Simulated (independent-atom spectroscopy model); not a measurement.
Calculated: refractive index n = 1 − δ + i β from Henke atomic scattering factors, independent atoms; the tables cover 30 eV to 30 keV.

The intended calculation: ErBRh₃, density 11.277 g/cm³, photon energy 1253.6 eV.

**Question.** This was typed. What does the program do?

```yaml
formula: Er3BRh
density: 11.277   # g/cm3
photon_energy: 1253.6   # eV
```

**Answer.** It runs and returns δ = 6.832e-04, β = 1.921e-04. The atom counts were typed in reverse order, Er₃BRh for ErBRh₃. The sound input gives δ = 9.430e-04 and β = 2.667e-04.
